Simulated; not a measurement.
The relaxed structure here is a generated cell of Ta2Si: the first start was made by placing the elements on the sites of a structure type, and the end was not matched to a known phase here, so it may be hypothetical.

The end point of a relaxation of Ta₂Si. All values below come from r2SCAN (plane waves to 500 eV, PAW, scalar-relativistic).

```cif
data_Si2Ta4
_chemical_formula_sum 'Ta4 Si2'
_space_group_name_H-M_alt 'P 1'
_space_group_IT_number 1
_cell_length_a 5.21834
_cell_length_b 5.21834
_cell_length_c 5.46771
_cell_angle_alpha 90.000
_cell_angle_beta 90.000
_cell_angle_gamma 138.328
loop_
_space_group_symop_operation_xyz
  'x, y, z'
loop_
_atom_site_label
_atom_site_type_symbol
_atom_site_fract_x
_atom_site_fract_y
_atom_site_fract_z
_atom_site_occupancy
Ta1 Ta 0.50000 0.50000 0.50000 1
Ta2 Ta 0.50000 0.50000 0.00000 1
Ta3 Ta 0.19279 0.80721 0.25000 1
Ta4 Ta 0.80721 0.19279 0.75000 1
Si1 Si 0.12333 0.87667 0.75000 1
Si2 Si 0.87667 0.12333 0.25000 1
```

Task: Find the space group and the Wyckoff positions (tolerance 0.01 Å).

Result: Space group Cmcm (No. 63); a = 3.712 Å, b = 9.754 Å, c = 5.468 Å, α = 90.00°, β = 90.00°, γ = 90.00°

| atom | site | symmetry | x | y | z |
|---|---|---|---|---|---|
| Ta | 4b | 2/m.. | 0.0000 | 0.5000 | 0.0000 |
| Ta | 4c | m2m | 0.0000 | 0.1928 | 0.2500 |
| Si | 4c | m2m | 0.0000 | 0.1233 | 0.7500 |

Task: Give the shortest distances between elements (the closest pairs, up to four, under 3.6 Å).

Result: Si–Ta 2.58 Å; Ta–Ta 2.73 Å.

The volume per atom comes out as 16.50 Å³, the band gap comes out as zero (metallic) and the density of states at the Fermi level comes out as about 0.21 states/eV/atom (0.05 eV Fermi–Dirac broadening, 11×11×7 k-mesh).

No spin polarisation in the result.

The run could not lose the symmetry of its start: the end is stationary, and may be a saddle point rather than a minimum.
